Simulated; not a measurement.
# Is this Rb3NaH stable against decomposition?

Level of theory: DFT PBE, scalar-relativistic, plane waves, PAW. Settings: cutoff 420 eV, Γ-centred meshes spaced at most about 0.3 Å⁻¹, and about 0.25 Å⁻¹ or finer for metals (2π included), Gaussian smearing. No spin polarisation.

The zero of energy is the elements' standard structures at the same level (H₂ as a molecule); no fitted shifts are applied.

All energies are static (0 K, no zero-point motion). With hydrogen, zero-point motion can shift formation energies by some tens of meV/atom.

The competitors are the elements and 5 reference phases of this chemical system (from databases or known types: NaH, Rb3Na, Rb3NaH4, RbH, RbNa3H4), relaxed at the same level; other known phases may be missing.

The candidate was reached from: KMgH3 type (Pm-3m).

```
CELL_PARAMETERS angstrom
6.30769 0.00000 0.00000
0.00000 6.30769 0.00000
0.00000 0.00000 6.30769
ATOMIC_POSITIONS crystal
Rb 0.50000 0.00000 0.50000
Rb 0.50000 0.50000 0.00000
Rb 0.00000 0.50000 0.50000
Na 0.00000 0.00000 0.00000
H 0.50000 0.50000 0.50000
```

Problem. Where does it stand against these competitors?

Solution. Not stable. Its formation energy is 0.004 eV/atom. The lowest competing mixture at this composition is this:

```tsv
phase	space group	source	share of atoms	ΔE_f (eV/atom)
Rb	-	element	0.6000	-0.0019
NaH	Fm-3m (No. 225)	COD	0.4000	-0.196
```

The lowest database cell of Rb (-0.0019) lies slightly below the reference, hence the non-zero entry.

The mixture lies at -0.080 eV/atom, and the candidate lies 84 meV/atom above it (83 meV/atom from unrounded values). The candidate matches no cell in the subsets of the Crystallography Open Database and the Materials Project at hand. It is metastable at best. Checks: no imaginary mode at Γ (other wave vectors untested). It has the antiperovskite type.
